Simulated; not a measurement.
Input file for the unnamed code:

Unnamed-code input:
```yaml
crystal:
  lattice:
    - [3.5078194666, 0.0, 0.0]
    - [-1.7539097333, 3.0378607699, 0.0]
    - [0.0, 0.0, 5.7116]
  atoms:
    - { symbol: Ga, position: [0.0, 0.0, 0.49908] }
    - { symbol: Ga, position: [0.6666666667, 0.3333333333, 0.99908] }
    - { symbol: P, position: [0.0, 0.0, 0.87592] }
    - { symbol: N, position: [0.6666666667, 0.3333333333, 0.37592] }
kpoints:
  mp_grid: { grid: [8, 8, 4] }
basis: { xc_grid: 2 }
hamiltonian:
  xc: pbesol
  pseudopotentials: { paw: { folder: ./paw }, kind: paw }
scf:
  occupations: { method: gaussian, width: 0.05 }
relax:
  f_tol: 0.02
  max_steps: 150
  cell: {}
output: { eigenvalues: true }
```

Output (shortened):

```
Relaxation: its limit of steps is 150 (relax.max_steps)
Pseudopotentials: kind: paw
Pseudopotential: Ga, paw, valence charge 13
Pseudopotential: P, paw, valence charge 5
Pseudopotential: N, paw, valence charge 5
Functional definition: PBEsol
Crystal: 4 atoms, lattice volume = 60.864 Å³
Basis set: ecut = 420 eV, 1165 PW (Γ), exchange–correlation on 48×48×80 points (8 copies of the dense FFT grid, shifted against one another)
Bands: 22, of which v1, the nominal top of the filled ones, is band 18 counted from 1 (17 counted from 0)
Symmetry: 6 space group operations
Space group: P3m1 (ITA 156), of the structure as read, at distance tolerance 3.9e-5 Å
k-points: 35 of 256 (time reversal used)
PAW frozen core: Ga, regenerated for the run's functional, and the local potential with it
PAW frozen core: P, regenerated for the run's functional, and the local potential with it
PAW frozen core: N, regenerated for the run's functional, and the local potential with it
Initial density: superposition of atomic densities (chi_scale 0.1, normalization cell, long waves kept (reshape's long-wave potential 0.30 eV rms))
Initial wavefunctions: pseudopotential atomic-orbital guess
Eigensolver: davidson
Functional: x = pbesol(κ = 0.804, μ = 0.12345679012345678), c = pbesol(β = 0.046)
all-band conjugate gradients solve this SCF's bands
SCF 1 converged in 10 iterations: F = -8604.977265 eV  dr2 = 3.58e-8
relax step   1: F+E_penalty+E_count = -8604.97726548 eV  Δ(F+E_penalty+E_count) = +0.000e0 eV  max|allowed force component| = 3.883e0 eV/Å  Δτ_max = 0.0000 Å  P = +7.263 GPa  Ω = 60.864 Å³  (10 SCF iters, dr2 threshold 1.00e-7 eV, accepted)
density extrapolation: transplant  |δρ|_rms = 5.265e-2 e/Å³  SAD shift = 1.126e0 e/Å³
Crystal: 4 atoms, lattice volume = 61.535 Å³
Basis set: ecut = 420 eV, 1177 PW (Γ), exchange–correlation on 48×48×80 points (8 copies of the dense FFT grid, shifted against one another)
Initial density: handed on by an earlier stage of this run
Initial wavefunctions: those handed on with the density
SCF 2 converged in 8 iterations: F = -8605.714316 eV  dr2 = 2.84e-7
relax step   2: F+E_penalty+E_count = -8605.71431611 eV  Δ(F+E_penalty+E_count) = -7.371e-1 eV  max|allowed force component| = 1.032e0 eV/Å  Δτ_max = 0.1841 Å  P = +1.487 GPa  Ω = 61.535 Å³  energy of the carried Pulay correction = -4.806e-4 eV  (8 SCF iters, …
density extrapolation: transplant  |δρ|_rms = 5.283e-2 e/Å³  SAD shift = 4.031e-1 e/Å³
Crystal: 4 atoms, lattice volume = 61.910 Å³
Basis set: ecut = 420 eV, 1189 PW (Γ), exchange–correlation on 48×48×80 points (8 copies of the dense FFT grid, shifted against one another)
SCF 3 converged in 7 iterations: F = -8605.814280 eV  dr2 = 3.14e-7
relax step   3: F+E_penalty+E_count = -8605.81427994 eV  Δ(F+E_penalty+E_count) = -9.996e-2 eV  max|allowed force component| = 2.656e-1 eV/Å  Δτ_max = 0.0824 Å  P = +0.030 GPa  Ω = 61.910 Å³  energy of the carried Pulay correction = -7.477e-4 eV  (7 SCF …
density extrapolation: transplant  |δρ|_rms = 5.187e-2 e/Å³  SAD shift = 5.627e-2 e/Å³
Crystal: 4 atoms, lattice volume = 62.218 Å³
Basis set: ecut = 420 eV, 1201 PW (Γ), exchange–correlation on 48×48×80 points (8 copies of the dense FFT grid, shifted against one another)
SCF 4 converged in 5 iterations: F = -8605.817240 eV  dr2 = 3.06e-7
relax step   4: F+E_penalty+E_count = -8605.81724038 eV  Δ(F+E_penalty+E_count) = -2.960e-3 eV  max|allowed force component| = 5.688e-2 eV/Å  Δτ_max = 0.0182 Å  P = -0.161 GPa  Ω = 62.218 Å³  energy of the carried Pulay correction = -9.651e-4 eV  (5 SCF …
density extrapolation: transplant  |δρ|_rms = 5.178e-2 e/Å³  SAD shift = 1.467e-2 e/Å³
Crystal: 4 atoms, lattice volume = 62.096 Å³
SCF 5 converged in 5 iterations: F = -8605.817574 eV  dr2 = 2.74e-8
relax step   5: F+E_penalty+E_count = -8605.81757357 eV  Δ(F+E_penalty+E_count) = -3.332e-4 eV  max|allowed force component| = 4.929e-3 eV/Å  Δτ_max = 0.0034 Å  P = -0.002 GPa  Ω = 62.096 Å³  energy of the carried Pulay correction = -8.790e-4 eV  (5 SCF …
Crystal: 4 atoms, lattice volume = 62.096 Å³
Initial wavefunctions: pseudopotential atomic-orbital guess (no wavefunctions were taken with the density)
SCF 6 converged in 7 iterations: F = -8605.818769 eV  dr2 = 8.13e-12
relax step   6: F+E_penalty+E_count = -8605.81876878 eV  Δ(F+E_penalty+E_count) = -1.195e-3 eV  max|allowed force component| = 4.822e-3 eV/Å  Δτ_max = 0.0000 Å  P = +0.026 GPa  Ω = 62.096 Å³  stress off target by 7.07e-2 GPa  SCF on the basis re-selected at …
density extrapolation: transplant  |δρ|_rms = 5.184e-2 e/Å³  SAD shift = 2.480e-3 e/Å³
Crystal: 4 atoms, lattice volume = 62.110 Å³
SCF 7 converged in 5 iterations: F = -8605.818763 eV  dr2 = 6.95e-10
relax step   7: F+E_penalty+E_count = -8605.81876280 eV  Δ(F+E_penalty+E_count) = +5.978e-6 eV  max|allowed force component| = 1.213e-3 eV/Å  Δτ_max = 0.0005 Å  P = -0.008 GPa  Ω = 62.110 Å³  energy of the carried Pulay correction = -1.163e-5 eV  (5 SCF …
Crystal: 4 atoms, lattice volume = 62.110 Å³
SCF 8 converged in 5 iterations: F = -8605.818790 eV  dr2 = 1.76e-11
relax step   8: F+E_penalty+E_count = -8605.81879010 eV  Δ(F+E_penalty+E_count) = -2.730e-5 eV  max|allowed force component| = 1.219e-3 eV/Å  Δτ_max = 0.0000 Å  P = -0.008 GPa  Ω = 62.110 Å³  stress off target by 1.23e-2 GPa  SCF on the basis re-selected at …
SCF converged after 5 iterations
Stability not checked: this state was not tested for a lower state beside it, because too few of the mixer's solves of this state at the end of the SCF gave a …
Free energy (F): -8605.818790 eV
Harris-Foulkes:  -8605.818790 eV  (|F-HF|=9.09e-12)
Internal energy: -8605.818429 eV  (E = F + TS)
E sigma→0 (E₀):  -8605.818609 eV
Entropy (-TS):   -0.000361 eV (-0.090 meV/atom)
Fermi energy:    9.124449 eV
--- Per-component energies (eV) ---
  E_band       = -78.343642
  E_kinetic    = 419.487953
  E_local      = -3241.113667  (includes V_loc(G=0)·N_el)
  E_nonlocal   = -112.932732
  E_hartree    = 1976.583056
  E_xc         = -256.385063
  E_vxc        = -247.813796  (∫ρ·V_xc dr)
  E_paw        = -4574.410124  (= ΣΔE_a)
  E_vpaw       = -849.137983  (= ΣTr[D̂ρ^β])
  E_aug_tail   = 0.000415  (compensation charges beyond the density's cutoff)
  E_ewald      = -2818.848419
  E_core_change = 1.800153  (= ΣΔE_core)
  E_smearing   = -0.000361  (= −TS)
  E_closure    = 0.000000  (closes the sum)
  Σ components = -8605.818790   (vs F -8605.818790, Δ=0.00e0)
--- Forces (eV/Å), atoms counted from 1 ---
  atom   1  Ga     0.00000000     0.00000000    -0.00121948
  atom   2  Ga     0.00000000     0.00000000     0.00084175
  atom   3  P      0.00000000     0.00000000     0.00119917
  atom   4  N      0.00000000     0.00000000    -0.00082164
  max |Σ_I F_I| component: 2.05e-7 eV/Å
--- Stress (GPa, compression-positive) ---
       -0.005424       0.000000       0.000000
        0.000000      -0.005424       0.000000
        0.000000       0.000000      -0.012303
  P = ⅓ Tr σ = -0.0077 GPa (-0.077 kbar)
  The stress holds the Pulay correction. Without it, at fixed plane waves, as pw.x and ABINIT print it: P = -0.1230 GPa
  The stress includes an estimate of the error left by incomplete SCF convergence (largest component  0.0000 GPa; it does not cover the PAW one-centre terms).
--- Band table (eV; the first three rows and the last of 35) ---
  k-point 0: bands = ["-7.3089", "-6.3002", "-6.3002", "-6.2577", "-6.2018", "-6.2018", "-5.8387", "-5.8387", "-5.6845", "-5.6845", "-5.6457", "-3.1255", "1.1352", "6.3158", "6.3158", "7.5693", "7.9542", "9.2869", "9.2869", "12.9282", "14.0027", "14.0027"]
  k-point 1: bands = ["-7.2915", "-6.3002", "-6.3002", "-6.2285", "-6.2023", "-6.2023", "-5.8382", "-5.8382", "-5.6848", "-5.6848", "-5.5777", "-3.5212", "1.9820", "5.9217", "6.3493", "6.3493", "9.1511", "9.2173", "9.2173", "13.0874", "13.5515", "14.1085"]
  k-point 2: bands = ["-7.2745", "-6.3002", "-6.3002", "-6.2027", "-6.2027", "-6.2009", "-5.8377", "-5.8377", "-5.6851", "-5.6851", "-5.4781", "-3.8944", "3.5571", "4.1355", "6.3841", "6.3841", "9.1466", "9.1466", "9.7978", "12.4248", "13.7227", "14.2853"]
  k-point 34: bands = ["-7.1456", "-6.3237", "-6.2688", "-6.2284", "-6.1727", "-5.9748", "-5.8682", "-5.7876", "-5.7274", "-5.6991", "-4.3862", "-0.9792", "1.4445", "1.8764", "3.8052", "4.7677", "5.9006", "6.8840", "11.1763", "12.0023", "12.8138", "13.8001"]
  band table: 22 of 22 bands, residual norms ≤ 1.0e-3 eV
--- Relaxed structure (6 steps of the walk, 6 accepted, 2 SCFs on fresh bases) ---
  F+E_penalty+E_count = -8605.81879010 eV   max|allowed force component| = 1.219e-3 eV/Å   (the final SCF, on the basis selected at the relaxed cell)
to start a new deck from the relaxed geometry:
  cell:  # Å, volume = 62.1098 Å³
    - [3.5008824573281494, -5.13441824924533e-19, -5.8505545941547924e-18]
    - [-1.7504412286640747, 3.0318531437094682, 2.925277297077395e-18]
    - [-9.52615376546784e-18, 0.0, 5.851601118996013]
  atoms:
    - { symbol: Ga, position: [-3.3012488783955335e-17, 0.0, 0.46593093195413177] }
    - { symbol: Ga, position: [0.6666666666666666, 0.3333333333333332, 1.0403124753966295] }
    - { symbol: P, position: [-3.622690327206923e-17, 0.0, 0.8694433478924777] }
    - { symbol: N, position: [0.6666666666666666, 0.3333333333333332, 0.37431324475676087] }
```

Cost: about 40 core-seconds (a rough figure) on shared cores.

The start of the workflow was typed in or built on a structure type; neither database checked (COD, Materials Project) lists it. Whether it is the stable phase at ambient conditions was not checked. The PBEsol relaxation kept the symmetry of its start; whether a distortion lowers the energy is not shown. Scalar-relativistic: spin–orbit coupling is off unless named, which matters more the heavier the elements.

Potentials: the earlier of the program's two PAW sets. The files were generated under PBE; for other functionals the program regenerates the frozen cores, and for LDA and PBEsol the local potential too.

The unnamed code is a plane-wave DFT program.
